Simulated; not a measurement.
Sc3InN (anti-perovskite, Pm-3m) at seven volumes, DFT-PBE with PAW potentials, scaled uniformly. One row is withheld.

```
V (Å³/atom)  P (GPa)
-----------  -------
16.249         12.12
16.785             ?
17.320          3.44
17.856          0.01
18.392         -2.92
18.927         -5.43
19.463         -7.58
```

Question: Fit the shown pressures and predict the withheld one.

Answer: P = (3/2)B₀(x^(7/2) − x^(5/2))[1 + (3/4)(B′ − 4)(x − 1)] with x = (V₀/V)^(2/3). Least squares on the six rows gives V₀ = 17.858 Å³/atom, B₀ = 105 GPa, B′ = 4.17. At V = 16.785, x = 1.0422 and P = 7.41 GPa. The run itself gave 7.44 GPa.

The workflow started from an entry of the Crystallography Open Database (COD). Its standing as an ambient phase is unchecked. The PBE relaxation kept the symmetry of its start; whether a distortion lowers the energy is not shown. No spin polarisation was allowed.

Potentials: the later of the program's two PAW sets.
